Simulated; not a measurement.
## LiCl: Cs on the Li sites

All numbers below come from an electronic-structure code, DFT PBE, scalar-relativistic, plane waves, PAW. (420 eV cutoff, 4×4×4 k-mesh, Gaussian smearing of 0.02 eV, no spin polarisation)

Starting point, cell and atoms relaxed:

```yaml
crystal:
  lattice:
    - [5.14893, 0.00000, 0.00000]
    - [0.00000, -5.14893, 0.00000]
    - [0.00000, 0.00000, -5.14893]
  atoms:
    - { symbol: Li, position: [0.00000, 0.00000, 0.00000] }
    - { symbol: Li, position: [0.50000, 0.50000, 0.00000] }
    - { symbol: Li, position: [0.50000, 0.00000, 0.50000] }
    - { symbol: Li, position: [0.00000, 0.50000, 0.50000] }
    - { symbol: Cl, position: [0.50000, 0.00000, 0.00000] }
    - { symbol: Cl, position: [0.00000, 0.50000, 0.00000] }
    - { symbol: Cl, position: [0.00000, 0.00000, 0.50000] }
    - { symbol: Cl, position: [0.50000, 0.50000, 0.50000] }
```

Cs takes some of the 4 Li sites (atoms counted from 1 in the order above); cell and atoms are relaxed within the symmetry of each ordered start. In these cells symmetry holds every atom in place, which can leave the energies too high. The mixing energy is per mixed site over the two end members in this structure and cell, which needn't be the stable phases, so a gain doesn't show that the mixture is stable. These are small ordered cells, not random alloys. Gaps are Kohn–Sham gaps over the whole zone.

Spin-orbit coupling is left out, which matters for the bands and energies of heavy elements.

End members: LiCl at 17.06 Å³/atom and CsCl at 44.23 Å³/atom.

(1) Do Li and Cs mix with a gain or a cost in energy here?

(2) How well does Vegard's rule hold for the volume?

(3) The end members' gaps are 6.26 and 4.84 eV. How does the gap bow?

## Answers

(1) With a cost in all cells computed: 697.8 meV/site at x = 0.250 (sites 1), 619.3 meV/site at x = 0.500 (sites 1 3), 351.7 meV/site at x = 0.750 (sites 1 3 4).

(2) The excess over the straight line is +18.41 % at x = 0.250, +14.38 % at x = 0.500, +6.68 % at x = 0.750.

(3) 3.54 eV at x = 0.250 (-2.36 eV from the line), 3.68 eV at x = 0.500 (-1.87 eV from the line), 3.93 eV at x = 0.750 (-1.26 eV from the line).

Timing: 10 of the runs behind this (inputs of 8 atoms) took 6.1 to 68 s of wall time each (median 30 s), on one thread of Intel Xeon Platinum 8259CL (Skylake/Cascade Lake). Launch command: `dft run input.yaml --threads 1 --pin off --max-ram 2560MiB --backend cpu --events-out ev --progress --plain --runs-dir out`. The hosts were shared, so the times are rough. The program was a development build.
